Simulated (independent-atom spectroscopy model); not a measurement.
**X-ray reflectivity of Ni / Sn / Si**

Model calculation of the specular X-ray reflectivity by Parratt recursion with Névot-Croce roughness and Henke factors; no beam divergence or background; θ is the grazing angle of incidence, not 2θ. Photon energy 8047.8 eV; layers from the top.

```tsv
layer	density (g/cm³)	thickness (nm)	roughness of its top (nm)
Ni	8.57	4.96	0.89
Sn	7.11	4.08	0.91
Si	2.33	substrate	0.38
```

(θ (°), log₁₀ R): (0.100, -0.01), (0.150, -0.01), (0.200, -0.02), (0.250, -0.06), (0.300, -0.12), (0.350, -0.23), (0.400, -0.39), (0.450, -0.65), (0.500, -1.01), (0.550, -1.49), (0.600, -2.11), (0.650, -2.57), (0.700, -2.45), (0.750, -2.34), (0.800, -2.37), (0.850, -2.51), (0.900, -2.77), (0.950, -3.18), (1.000, -3.91), (1.050, -5.62), (1.100, -3.95), (1.150, -3.57), (1.200, -3.45), (1.250, -3.45), (1.300, -3.55), (1.350, -3.73), (1.400, -4.01), (1.450, -4.41), (1.500, -4.87), (1.550, -4.98), (1.600, -4.75), (1.650, -4.60), (1.700, -4.55), (1.750, -4.59), (1.800, -4.70), (1.850, -4.86), (1.900, -5.04), (1.950, -5.20), (2.000, -5.28), (2.050, -5.29)

The reflectivity stays below one half from 0.4° on. Away from its ends the grid shows 3 minima deeper than 0.02 in log₁₀ R, and log₁₀ R is -5.3 at 2.05°.
